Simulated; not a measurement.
AlBRu3 (cubic perovskite, Pm-3m), DFT-PBE with PAW potentials, all energies at zero smearing, with the estimated change up to a 700 eV cutoff added, with one set of potentials and settings (totals compare only within such a set). Cell of 5 atoms (1 Al, 3 Ru, 1 B): -18330.142 eV.

| element | reference phase | E (eV/atom) |
|---|---|---|
| Al | Fm-3m, 1 atoms in the cell | -537.5055 |
| Ru | P6_3/mmc, 2 atoms in the cell | -5878.7331 |
| B | R-3m, 12 atoms in the cell | -155.9170 |

Formation energy per atom, worked out: (-18330.142 − 1×(-537.5055) − 3×(-5878.7331) − 1×(-155.9170))/5 = -0.104 eV/atom (-10 kJ per mol of atoms), at 0 K, without zero-point energy or fitted corrections.

The start of the workflow was typed in or built on a structure type; neither database checked (COD, Materials Project) lists it. Whether it is the stable phase at ambient conditions was not checked. The cell was relaxed with PBE under the symmetry of its start; whether a distortion lowers the energy is not shown. The run is not spin-polarised. The references are the lowest solids computed at this level, not always the standard phases.

Potentials: the earlier of the program's two PAW sets.
